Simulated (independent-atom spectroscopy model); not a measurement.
Calculated: specular X-ray reflectivity by Parratt recursion with Névot-Croce roughness and Henke factors; no beam divergence or background; θ is the grazing angle of incidence, not 2θ. Photon energy 6930.3 eV (λ = 1.7890 Å).

Question: A film of Si₃N₄ lies on GaAs (density 5.32 g/cm³, roughness 0.23 nm). What thickness, density and surface roughness give this curve?

(θ (°), log₁₀ R): (0.070, 0.00), (0.090, -0.01), (0.110, -0.01), (0.130, -0.01), (0.150, -0.01), (0.170, -0.01), (0.190, -0.02), (0.210, -0.02), (0.230, -0.03), (0.250, -0.03), (0.270, -0.06), (0.290, -1.59), (0.310, -0.25), (0.330, -0.37), (0.350, -0.30), (0.370, -1.14), (0.390, -0.81), (0.410, -1.24), (0.430, -3.00), (0.450, -1.42), (0.470, -1.43), (0.490, -2.22), (0.510, -2.45), (0.530, -1.76), (0.550, -1.85), (0.570, -2.71), (0.590, -2.72), (0.610, -2.08), (0.630, -2.14), (0.650, -2.86), (0.670, -3.19), (0.690, -2.39), (0.710, -2.36), (0.730, -2.88), (0.750, -3.93), (0.770, -2.74), (0.790, -2.56), (0.810, -2.88), (0.830, -4.31), (0.850, -3.16)

Answer: The curve was made with thickness 55.6 nm, density 2.71 g/cm³ and roughness 0.53 nm. In a fit the fringe spacing fixes the thickness, the fringe contrast the density (the film is lighter than the substrate, whose critical angle can dominate), and the decay at high angle the roughness. Three successive clear minima on this grid, from 0.67° to 0.83°, give λ/(2Δsin θ) ≈ 64 nm without a refraction correction.
